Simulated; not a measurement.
NiO (nearly rock salt), relaxed with PBEsol (plane waves, PAW): a = b = 2.924 Å, c = 7.088 Å, α = β = 90.00°, γ = 120.00°.

```
Quantity                                                                                Value
-------------------------------  ------------------------------------------------------------
gap (eV)                                                                                 0.73
ΔH_f (eV/atom)                                                                          -0.60
B₀ by P(V) fit (GPa)                                                                      222
electron conductivity mass (mₑ)                                                          0.90
spin order and moments (μB)      antiferromagnetic; net 0.00 per atom; largest site about 1.2
```

Task: The same phase is relaxed and computed with r²SCAN in the same code. What are the cell and these values now?

Result: a = b = 2.9492 Å, c = 7.1929 Å, α = β = 90.00°, γ = 120.00°.

* **gap (eV)**: 2.39
* **ΔH_f (eV/atom)**: -1.15
* **B₀ by P(V) fit (GPa)**: 217
* **electron conductivity mass (mₑ)**: 1.1
* **spin order and moments (μB)**: antiferromagnetic; net 0.00 per atom; largest site about 1.5

Spin orders computed, not proven ground states: NiO, nearly rock salt with PBEsol antiferromagnetic; NiO, nearly rock salt with r²SCAN antiferromagnetic. In both, the spins are parallel within each Ni layer normal to c and alternate from layer to layer; the cells given are the chemical ones, and the magnetic period along c is twice as long. All cells were relaxed under the symmetry of their starts (and spin orders); stability against distortions was not tested throughout. No Hubbard U is applied.

Potentials: the earlier of the program's two PAW sets. The files were generated under PBE; for other functionals the program regenerates the frozen cores, and for LDA and PBEsol the local potential too.

The program is a plane-wave DFT code.

Formation energies count from the lowest solids of the elements computed at the same level, not from gases.
